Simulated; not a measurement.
Input:

PbI2 (CdI2 type)

```xyz
3
Lattice="4.4389 0.0000 0.0000 -2.2195 3.8442 0.0000 0.0000 0.0000 6.7410" Properties=species:S:1:pos:R:3 pbc="T T T"
Pb     0.0000     0.0000     0.0000
I      0.0000     2.5628     1.8893
I      2.2195     1.2814     4.8517
```

Two-dimensional scan of atom 3 (I, nearest neighbour Pb at 3.184 Å; its periodic images, 4.4 Å or more away, move with it): u runs along (1.000, 0.000, 0.000), v along (0.000, 0.000, 1.000) (Cartesian). Cell and other atoms are fixed.

Calculation: PBEsol-D3(BJ) (plane waves to 420 eV, PAW, scalar-relativistic). k mesh 7×7×4 (Γ-centred), Fermi-Dirac smearing 0.05 eV. Energies are smeared free energies. PbI2 was relaxed with its symmetry unable to fall. Spin-orbit coupling is left out, though I and Pb are heavy. ΔE is measured from the undisplaced structure. Axes are in Å.

The scan covers u from -0.800 to 0.800 Å in 5 points and v from -0.800 to 0.800 Å in 5 points.

Question: In which direction of the plane is the atom held most weakly?

Answer: Along u.

Question: Is the undisplaced position a minimum, a maximum or a saddle of this map?

Answer: A minimum.

Question: What are the two principal curvatures of the energy at the centre?

Answer: 2.1 and 3.9 eV/Å².

(A displaced cell: forces are minus the slopes of the energy, force constants its curvatures, and phonons follow from these.)
